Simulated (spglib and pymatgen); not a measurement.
A powder of ScS is cubic.

Simulated powder pattern, Co Kα, λ = 1.79026 Å (kinematic, ideal powder, no thermal factors, no anomalous dispersion; the 18 strongest lines at most, above 1 %, up to 2θ = 90°):

| 2θ (°) | I/Imax (%) |
|---|---|
| 34.57 | 4.3 |
| 40.13 | 100 |
| 58.06 | 63 |
| 69.36 | 1.7 |
| 72.93 | 20 |
| 86.67 | 9.9 |

Q: Index the lines and give the lattice centring and cell parameters.

A: With 1/d² = (h² + k² + l²)/a², the values of sin²θ stand in the ratios 3 : 4 : 8 : 11 : 12 : 16. Centring F, a = b = c = 5.2176 Å, α = β = γ = 90.00°. Lines: 34.57° (111), 40.13° (200), 58.06° (220), 69.36° (311), 72.93° (222), 86.67° (400). The structure behind the pattern has space group Fm-3m (No. 225); the lines alone need not fix it.

The structure is the DFT-relaxed one (GGA, GGA+U or r2SCAN) of Materials Project entry mp-1476. (spglib and pymatgen; tolerance 0.01 Å.)
